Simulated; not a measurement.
Ti$_{3}$Tl in space group I4/mmm (No. 139; Ti on 4d, Ti on 2b, Tl on 2a), DFT-PBE with PAW potentials, all energies at zero smearing, with the estimated change up to a 700 eV cutoff added, with one set of potentials and settings (totals compare only within such a set). Cell of 4 atoms (3 Ti, 1 Tl): -18943.135 eV.

| element | reference phase | E (eV/atom) |
|---|---|---|
| Ti | P6/mmm, 3 atoms in the cell | -2499.6739 |
| Tl | P6_3/mmc, 2 atoms in the cell | -11444.1498 |

Formation energy per atom, worked out: (-18943.135 − 3×(-2499.6739) − 1×(-11444.1498))/4 = 0.009 eV/atom (1 kJ per mol of atoms), at 0 K, without zero-point energy or fitted corrections.

The workflow started from a Materials Project entry (that database holds measured and hypothetical structures alike); the Crystallography Open Database copy checked does not list it. With Ti and Tl taken as one species the cell has the higher symmetry Fm-3m, so it may be an ordered model of a mixed-site phase. Whether it is the stable phase at ambient conditions was not checked. Symmetry was held in the PBE relaxation; its stability against distortions is not shown here. No spin polarisation was allowed. The references are the lowest solids computed at this level, not always the standard phases. Spin–orbit coupling is left out wherever it is not named.

Potentials: the later of the program's two PAW sets.
